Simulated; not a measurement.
The relaxed structure here is a generated cell of TiSi2: the first start was made by placing the elements on the sites of a structure type, and the end was not matched to a known phase here, so it may be hypothetical. Known forms of TiSi2 include space group No. 63, 70.

A relaxed structure of TiSi2. All values below come from PBE (plane waves to 420 eV, PAW, scalar-relativistic).

```xyz
6
Lattice="8.3978 0.0000 0.0000 0.0000 2.6430 0.0000 0.0000 0.0000 4.6245" Properties=species:S:1:pos:R:3 pbc="T T T"
Si     0.0000     0.0000     0.0000
Si     4.1989     0.0000     0.0000
Si     6.2983     0.0000     1.4757
Si     2.0994     0.0000     3.1488
Ti     6.2983     1.3215     3.7293
Ti     2.0994     1.3215     0.8952
```

Question: Determine the symmetry and give the standard cell with its independent sites.

Answer: Space group Pmma (No. 51); a = 8.3978 Å, b = 2.6430 Å, c = 4.6245 Å, α = β = γ = 90.00°

```csv
atom,site,symmetry,x,y,z
Si,2a,.2/m.,0.0000,0.0000,0.0000
Si,2e,mm2,0.2500,0.0000,0.6809
Ti,2f,mm2,0.2500,0.5000,0.1936
```

Question: Give the shortest distances between elements (the closest pairs, up to four, under 3.6 Å).

Answer: Si–Si 2.57 Å; Si–Ti 2.61 Å; Ti–Ti 2.64 Å.

```yaml
volume_per_atom: 17.11 Å³
density: 3.37 g/cm³
band_gap: zero (metallic)
Density of states at the Fermi level: about 0.45 states/eV/atom (0.05 eV Fermi–Dirac broadening, 6×17×10 k-mesh)
```

No spin polarisation in the result.

The run could not lose the symmetry of its start: the end is stationary, and may be a saddle point rather than a minimum.

It was reached from a disturbed copy of a P4/mmm (No. 123) cell, against which it lies -0.03 eV/atom.
